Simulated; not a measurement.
# A plane-wave run on ZnIr2O4

The input, for the program (plane waves, PAW):

```yaml
crystal:
  lattice:
    - [0.0, 4.339846, 4.339846]
    - [4.339846, 0.0, 4.339846]
    - [4.339846, 4.339846, 0.0]
  atoms:
    - { symbol: Ir, position: [0.625, 0.625, 0.625] }
    - { symbol: Ir, position: [0.125, 0.625, 0.625] }
    - { symbol: Ir, position: [0.625, 0.625, 0.125] }
    - { symbol: Ir, position: [0.625, 0.125, 0.625] }
    - { symbol: O, position: [0.38, 0.38, 0.38] }
    - { symbol: O, position: [0.39, 0.87, 0.87] }
    - { symbol: O, position: [0.38, 0.38, 0.86] }
    - { symbol: O, position: [0.87, 0.39, 0.87] }
    - { symbol: O, position: [0.86, 0.38, 0.38] }
    - { symbol: O, position: [0.87, 0.87, 0.87] }
    - { symbol: O, position: [0.38, 0.86, 0.38] }
    - { symbol: O, position: [0.87, 0.87, 0.39] }
    - { symbol: Zn, position: [0.0, 0.0, 0.0] }
    - { symbol: Zn, position: [0.25, 0.25, 0.25] }
  symmetry: { tolerance: 0.0003 }
kpoints:
  mp_grid: { grid: [7, 7, 7], shift: [0, 0, 0] }
  band_path:
    path:
      - [0.0, 0.0, 0.0]
      - [0.5, 0.0, 0.5]
      - [0.625, 0.25, 0.625]
      - [0.375, 0.375, 0.75]
      - [0.0, 0.0, 0.0]
      - [0.5, 0.5, 0.5]
      - [0.5, 0.25, 0.75]
      - [0.5, 0.0, 0.5]
    npoints: 8
magnetization:
  spin_polarized: false
scf:
  occupations: { method: fermi_dirac }
  lower_state_search: "off"
  max_iter: 200
hamiltonian:
  pseudopotentials: { kind: paw }
  xc: lda
basis:
  ecutwfc: 420
  fft_grid_basis: typed
output:
  forces: true
  stress: true
  eigenvalues: true
  bader: true
  populations: true
  elf: true
  write_potential: true
  volumetric_format: npy
  dos:
    e_range: [-12, 8]
    de: 0.05
    projected: { site_lists: { Ir: [Ir], O: [O], Zn: [Zn] } }
checkpoint:
  read: saved_state
```

The run starts from an earlier solution of this cell. 

Parts of the output:

```
Pseudopotentials: kind: paw
Pseudopotential: Ir, paw, valence charge 17, recommended cutoff 420 eV (normal), Ir.paw
Pseudopotential: O, paw, valence charge 6, recommended cutoff 420 eV (normal), O.paw
Pseudopotential: Zn, paw, valence charge 12, recommended cutoff 420 eV (normal), Zn.paw
Functional definition: SPW92
  exchange = slater_x
  correlation = pw_c
Crystal: 14 atoms, lattice volume = 163.476 Å³
Basis set: ecut = 420 eV, 3143 PW (Γ)
Bands: 84, of which v1, the nominal top of the filled ones, is band 70 counted from 1 (69 counted from 0)
Symmetry: 48 space group operations
Space group: Fd-3m (ITA 227), of the structure as read, at distance tolerance 1.6e-3 Å
k-points: 20 of 343
Initial density: read from a saved state, or passed on in memory by an earlier SCF of this step, an earlier step, the calling program or the single point that the run made first
Functional: x = slater, c = lda
SCF iter   1: F=—  Δρ=9.78e-4  dr2=1.20e-3
SCF iter   2: F=—  Δρ=4.84e-4  dr2=3.63e-4
SCF iter   3: F=—  Δρ=2.26e-4  dr2=7.18e-5
SCF iter   4: F=—  Δρ=7.78e-5  dr2=5.26e-6
SCF iter   5: F=—  Δρ=2.52e-5  dr2=9.70e-7
SCF iter   6: F=—  Δρ=1.34e-5  dr2=2.57e-7
SCF iter   7: F=-57576.4573 eV  Δρ=3.70e-6  dr2=2.24e-8
Free energy (F): -57576.4573 eV
Harris-Foulkes:  -57576.4573 eV  (|F-HF|=1.07e-8)
Internal energy: -57576.4259 eV  (E = F + TS)
E sigma→0 (E₀):  -57576.4416 eV
Entropy (-TS):   -0.0313 eV (-2.236 meV/atom)
Fermi energy:    13.3326 eV
--- Per-component energies (eV) ---
  E_band       = -860.0993
  E_kinetic    = 4134.3279
  E_local      = -12564.4905  (includes V_loc(G=0)·N_el)
  E_nonlocal   = 1966.7934
  E_hartree    = 4843.6298
  E_xc         = -1900.0362
  E_vxc        = -2030.8819  (∫ρ·V_xc dr)
  E_paw        = -40508.3324  (= ΣΔE_a)
  E_vpaw       = -2053.1204  (= ΣTr[D̂ρ^β])
  E_aug_tail   = 0.0190  (compensation charges beyond the density's cutoff)
  E_ewald      = -13553.8730
  E_core_change = 5.5361  (= ΣΔE_core)
  E_smearing   = -0.0313  (= −TS)
--- Stress (GPa, compression-positive) ---
      -16.7359       0.0000       0.0000
        0.0000     -16.7359       0.0000
        0.0000       0.0000     -16.7359
  P = ⅓ Tr σ = -16.7359 GPa (-167.359 kbar)
```

Absolute energies hang on the potentials; compare differences alone.

Origin: a known structure type with other elements, at an estimated volume, so it need not be a known compound. Caveats: atoms or cell far from equilibrium.

Time and hardware: the run behind this (14 atoms in its input) took 3 min on one thread (processor not recorded). The program was a development build.
